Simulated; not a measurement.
KNbO$_{3}$ (cubic perovskite)

```
CELL_PARAMETERS angstrom
      4.02639     0.00000     0.00000
      0.00000     4.02639     0.00000
      0.00000     0.00000     4.02639
ATOMIC_POSITIONS crystal
  K  0.00000 0.00000 0.00000
  Nb 0.50000 0.50000 0.50000
  O  0.00000 0.50000 0.50000
  O  0.50000 0.50000 0.00000
  O  0.50000 0.00000 0.50000
```

Equation-of-state scan: isotropic scaling of the cell above, V₀ being its volume. Symmetry pins the atoms to their sites.

Level of theory: PBE (plane waves to 420 eV, PAW, scalar-relativistic). k mesh 9×9×9 (Γ-centred), Fermi-Dirac smearing 0.05 eV. E stands for the smeared free energy. Compression counts positive. KNbO3 is run without spin polarisation. KNbO3 was relaxed with its symmetry unable to fall. This is a high-temperature form of KNbO3. ΔE is measured from the relaxed starting cell.

```csv
V (Å³/atom),ΔE (meV/atom)
12.272,28.9
12.428,18.1
12.585,9.9
12.742,4.4
12.898,1.1
13.055,0.0
13.212,1.0
13.368,3.9
13.525,8.7
13.682,15.1
13.838,withheld
```

Problem. Fit a third-order Birch-Murnaghan form (E₀, V₀, B₀, B₀′ free) to the given rows and predict ΔE at V = 13.838.

Solution. Least squares on the 10 given rows: ΔE = E₀ + (9V₀B₀/16)·y²·[2 + (B₀′ − 4)y], y = (V₀/V)^(2/3) − 1, with V₀ = 13.056 Å³/atom, B₀ = 175.5 GPa (160.2 GPa = 1 eV/Å³; the term in eV is multiplied by 1000), B₀′ = 4.50, E₀ = 0.01 meV/atom; root-mean-square residual 0.03 meV/atom. At 13.838 the fit gives 23.1 meV/atom; the calculation gives 23.1 meV/atom, the same to the digits shown. For the pressure the fit gives -9.0 GPa against the computed -9.0 GPa.

(Under strain, the slope of the energy per volume gives the stress and its curvature an elastic modulus.)
